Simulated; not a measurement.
CuCl (zinc blende, F-43m), DFT-r²SCAN with PAW potentials: ε∞ = 4.50, cell volume 38.44 Å³. Infrared-active transverse modes:

| ω_TO (cm⁻¹) | oscillator strength S_xx (e²/amu) |
|---|---|
| 155.8 | 0.04660 |

Q: Compute the static dielectric constant.

A: Each mode adds (4.921e7/V) S/ω²: 2.46. So ε0 = 6.95.

Q: What LO frequency does the Lyddane–Sachs–Teller relation give?

A: ω_LO = ω_TO √(ε0/ε∞) = 194 cm⁻¹.

Symmetry was held in the r²SCAN relaxation; phonons on a q-mesh show no instability. The run is not spin-polarised.

Potentials: the later of the program's two PAW sets.
